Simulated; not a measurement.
Calculated Sn-119 Mössbauer parameters for SnC2S2N2

Cell: a structure deposited in the COD, its atoms then relaxed with PBE in this cell.

Space group P-1 (No. 2); a = 4.9240, b = 5.6650, c = 10.2420 Å, α = 100.62°, β = 96.87°, γ = 93.33°.

```
site  Wyckoff  site symmetry       x       y       z
  Sn       2i              1  0.1732  0.1932  0.7426
  C3       2i              1  0.8107  0.6024  0.6259
  C5       2i              1  0.2011  0.7501  0.9979
  S7       2i              1  0.7358  0.8637  0.5932
  S9       2i              1  0.3737  0.7186  0.8710
 N11       2i              1  0.0840  0.7761  0.0930
 N13       2i              1  0.8549  0.4103  0.6488
```

One atom of each set is listed.

Method: Kohn–Sham DFT, r2SCAN, plane waves and PAW, scalar-relativistic, 500 eV cutoff, Γ-centred 6×5×3 k-points, Fermi–Dirac smearing 0.02 eV.

Isomer shifts (against SnO₂) follow from the electron density at the nucleus, δ = α(ρ − ρ₀), with α = 0.093 mm s⁻¹ a₀³ and ρ₀ = 183072.84 a₀⁻³ from a line fitted to 8 measured compounds at this level of theory (rms miss 0.14 mm/s). ΔE_Q = ½eQV_zz(1 + η²/3)^½ with Q = -0.132 b for the 23.9 keV state.

(1) Where do the absorption lines lie?

Answers

(1) Sn (2 atoms a cell): δ = 3.61, |ΔE_Q| = 1.24 mm/s, a doublet at 2.99 and 4.23 mm/s.

The largest force is 0.7 eV/Å, so the atoms aren't at the calculated equilibrium and relaxing them would move these values. Without spin–orbit coupling (the program notes it for Sn) the gradients can shift by some per cent, and by up to a factor of two, as the program warns. With these PAW files V_zz is typically within 2 to 3 % of all-electron values, but misses above 10 % occur on Sn. The database entry as given showed forces above 3 eV/Å or a pressure above 30 GPa, though relaxing it moves no atom far. Shifts outside the range of the fitted compounds (-0.5 to 3.2 mm/s for Sn) are extrapolations.

Hardware: 1 thread of Arm Neoverse V2 (aarch64; 8 cores open to the job, memory cap 3.0 GiB, no GPU), a shared host with a load of 0.6 a core. Wall time 2.4 min, CPU time 2.4 min, peak memory 1.3 GiB.
